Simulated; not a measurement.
HfN4Si2:
```
CELL_PARAMETERS angstrom
      3.02288     0.00000     0.00000
     -1.51144     2.61789     0.00000
      0.00000     0.00000    40.00000
ATOMIC_POSITIONS crystal
  N  0.33333 0.66667 0.41455
  Si 0.66667 0.33333 0.42619
  N  0.66667 0.33333 0.46965
  Hf 0.00000 0.00000 0.50000
  N  0.33333 0.66667 0.53035
  Si 0.33333 0.66667 0.57381
  N  0.66667 0.33333 0.58545
```
The layer is periodic in x and y and isolated along z.

Relaxed with r²SCAN+D4. r²SCAN+D4 (plane waves, PAW) gives a gap of 1.51 eV.

What gap does HSE06 give on the same cell (PAW)?

2.16 eV, 0.65 eV more. The hybrid was solved on a coarser mesh and at special points; its gap is the smallest among all of these.

Cost on shared cores: the r²SCAN+D4 run (SCF on a 18×18×1 mesh, then bands and DOS) about 5 core-minutes (a rough figure), the HSE06 run (SCF on 9×9×1, then a few points) roughly 12 core-minutes; the tasks are unlike.

Space group P-3m1 (MA2Z4 (octahedral core, outer Z over the far inner Z)-type). The layer was typed in or built on a layer type; whether it exists free-standing was not checked. The cell was relaxed with r²SCAN+D4 under the symmetry of its start; its stability against distortions is not shown here. The run is not spin-polarised. Scalar-relativistic: spin–orbit coupling is off unless named, which matters more the heavier the elements.

Potentials: the later of the program's two PAW sets.
